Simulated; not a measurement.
CuCl$_{2}$:
```
CELL_PARAMETERS angstrom
      3.45323     1.63475     0.00000
     -3.45323     1.63475     0.00000
     -3.23188     0.00000     5.61023
ATOMIC_POSITIONS crystal
  Cu 0.00000 0.00000 0.00000
  Cl 0.50068 0.49932 0.24222
  Cl 0.49932 0.50068 0.75778
```

Relaxed with r²SCAN+D4.

Question: Which orbitals make up the states near the Fermi level in plane-wave PAW r²SCAN+D4?

Answer: Within 0.5 eV of the Fermi level: Cl 3p 53 %, Cu 3d 45 %. Projections are on Löwdin-orthogonalised atomic valence shells; empty p or d shells of many metals are not among them.

Question: Tabulate the density of states.

Answer: States/eV per cell of 3 atoms, in 0.25 eV bins, energy from the Fermi level.

```csv
E (eV),total,Cl 3p,Cu 3d,Cu 4s
-6.35,0.00,0.00,0.00,0.00
-6.10,0.54,0.39,0.06,0.09
-5.85,1.71,1.23,0.20,0.23
-5.60,1.83,1.34,0.25,0.18
-5.35,2.18,1.58,0.29,0.20
-5.10,2.38,1.76,0.40,0.12
-4.85,3.70,2.98,0.58,0.06
-4.60,4.21,2.84,1.26,0.04
-4.35,4.74,3.06,1.58,0.03
-4.10,2.32,1.75,0.49,0.03
-3.85,3.57,2.43,1.02,0.04
-3.60,4.73,2.87,1.76,0.03
-3.35,3.27,2.08,1.12,0.02
-3.10,3.40,2.29,1.05,0.02
-2.85,4.56,3.05,1.43,0.03
-2.60,3.08,2.19,0.83,0.02
-2.35,3.25,1.26,1.94,0.02
-2.10,9.30,1.94,7.25,0.04
-1.85,6.88,1.29,5.45,0.10
-1.60,3.99,1.01,2.90,0.06
-1.35,2.62,1.00,1.58,0.02
-1.10,5.69,2.24,3.36,0.05
-0.85,2.03,0.91,1.10,0.01
-0.60,0.00,0.00,0.00,0.00
-0.35,1.42,0.65,0.72,0.00
-0.10,2.89,1.46,1.36,0.00
0.15,2.44,1.36,1.04,0.00
0.40,1.24,0.73,0.50,0.00
0.65,0.00,0.00,0.00,0.00
0.90,0.00,0.00,0.00,0.00
1.15,0.00,0.00,0.00,0.00
1.40,0.00,0.00,0.00,0.00
1.65,0.00,0.00,0.00,0.00
1.90,0.00,0.00,0.00,0.00
2.15,0.00,0.00,0.00,0.00
2.40,0.00,0.00,0.00,0.00
2.65,0.00,0.00,0.00,0.00
2.90,0.00,0.00,0.00,0.00
3.15,0.00,0.00,0.00,0.00
3.40,0.00,0.00,0.00,0.00
3.65,0.00,0.00,0.00,0.00
3.90,0.00,0.00,0.00,0.00
4.15,0.00,0.00,0.00,0.00
4.40,0.00,0.00,0.00,0.00
4.65,0.00,0.00,0.00,0.00
4.90,0.18,0.03,0.00,0.10
```

Space group C2/m. The workflow started from an entry of the Crystallography Open Database (COD). Whether it is the stable phase at ambient conditions was not checked. Symmetry was held in the r²SCAN+D4 relaxation; its stability against distortions is not shown here. The run is not spin-polarised. Without spin polarisation and U, an open-shell compound can come out a false metal.

Potentials: the later of the program's two PAW sets.
